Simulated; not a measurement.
Consider the following.

MoCl₅:
```cif
data_Cl10Mo2
_chemical_formula_sum 'Mo2 Cl10'
_space_group_name_H-M_alt 'P 1'
_space_group_IT_number 1
_cell_length_a 6.09945
_cell_length_b 9.35659
_cell_length_c 6.60459
_cell_angle_alpha 66.467
_cell_angle_beta 64.052
_cell_angle_gamma 71.165
loop_
_space_group_symop_operation_xyz
  'x, y, z'
loop_
_atom_site_label
_atom_site_type_symbol
_atom_site_fract_x
_atom_site_fract_y
_atom_site_fract_z
_atom_site_occupancy
Mo1 Mo 0.89698 0.71635 0.99658 1
Mo2 Mo 0.10302 0.28365 0.00342 1
Cl1 Cl 0.74936 0.45564 0.23715 1
Cl2 Cl 0.25064 0.54436 0.76285 1
Cl3 Cl 0.87361 0.35682 0.77440 1
Cl4 Cl 0.12639 0.64318 0.22560 1
Cl5 Cl 0.56447 0.84110 0.23462 1
Cl6 Cl 0.43553 0.15890 0.76538 1
Cl7 Cl 0.93726 0.06359 0.24515 1
Cl8 Cl 0.06274 0.93641 0.75485 1
Cl9 Cl 0.70156 0.73827 0.75903 1
Cl10 Cl 0.29844 0.26173 0.24097 1
```
The run is spin-polarised.

This is the r²SCAN+D4-relaxed structure.

Question: All from r²SCAN+D4 (plane waves, PAW), unless another level is named. Estimate the magnetic order.

Answer: ferromagnetic.

Question: And the Bader charges?

Answer: Mo +2.09, Cl -0.53 to -0.38 e.

Space group P-1. The first step of the workflow began from a Materials Project structure, measured or hypothetical; the Crystallography Open Database files this formula in space group No. 2, but the cells were not matched. Whether it is the stable phase at ambient conditions was not checked. Symmetry was held in the r²SCAN+D4 relaxation; its stability against distortions is not shown here. The final state is ferromagnetic, chosen from 2 collinear starts compared on coarse meshes (ties went to the first, and starts can fall back to one state), not a proven ground state. Other orbital occupations within this spin state were not tried. No Hubbard U is applied.

Potentials: the later of the program's two PAW sets.
